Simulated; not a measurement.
An input:

Input:
```yaml
crystal:
  lattice:
    - [-1.8992483157, 1.8992483157, 4.8515989176]
    - [1.8992483157, -1.8992483157, 4.8515989176]
    - [1.8992483157, 1.8992483157, -4.8515989176]
  atoms:
    - { symbol: Ti, position: [0.0, 0.0, 0.0] }
    - { symbol: Ti, position: [0.75, 0.25, 0.5] }
    - { symbol: O, position: [0.9564083519, 0.4564083519, 0.5] }
    - { symbol: O, position: [0.2064083519, 0.2064083519, 0.0] }
    - { symbol: O, position: [0.7935916481, 0.7935916481, 0.0] }
    - { symbol: O, position: [0.5435916481, 0.0435916481, 0.5] }
kpoints:
  mp_grid: { grid: [10, 10, 10] }
basis: { xc_grid: 2 }
hamiltonian:
  xc: pbe
  pseudopotentials: { paw: { folder: ./paw }, kind: paw }
scf:
  occupations: { method: gaussian, width: 0.01 }
relax:
  f_tol: 0.01
  max_steps: 60
  cell: { stress_tol: 0.03 }
output: { eigenvalues: true }
```

How many symmetry operations and irreducible k-points will the run report?

16 operations, 102 of 1000 k-points.

With a cutoff of 420 eV, how many plane waves at Γ?

1365.

It took around 30 core-seconds (rough) on shared server cores.

Space group I4_1/amd (anatase). The cell was relaxed with PBE under the symmetry of its start. The run is not spin-polarised.

Potentials: the earlier of the program's two PAW sets.

The program is a plane-wave DFT code.
